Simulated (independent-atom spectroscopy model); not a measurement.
# Angle-resolved photoemission from 2 nm AlAs on SiC

Model calculation of the angle-resolved photoelectron peak ratio of a uniform film on a substrate, with effective attenuation lengths from TPP-2M inelastic mean free paths (nominal band gaps) corrected for elastic scattering by the single-scattering albedo, Dirac-Hartree-Slater cross sections, magic-angle geometry in the dipole approximation. Angles are from the surface normal. Film AlAs (3.51 g/cm³) on SiC (3.21 g/cm³), photon energy 1253.6 eV, peaks As 3p3/2 (film) and C 1s (substrate).

Attenuation lengths: 2.24 nm for the film peak in the film, 1.99 nm for the substrate peak in the film and 1.93 nm in the substrate.

The ratio is R = R∞·[1 − exp(−d/(L_f cos θ))]/exp(−d/(L_s cos θ)), with L_f and L_s the first two lengths and R∞ = 1.210 the ratio of the bulk signals, which holds the third.

```
emission angle (°)  film/substrate ratio
                 0                  1.96
                10                  2.00
                20                  2.17
                30                  2.49
                40                  3.10
                45                  3.60
                50                  4.34
                55                  5.52
```
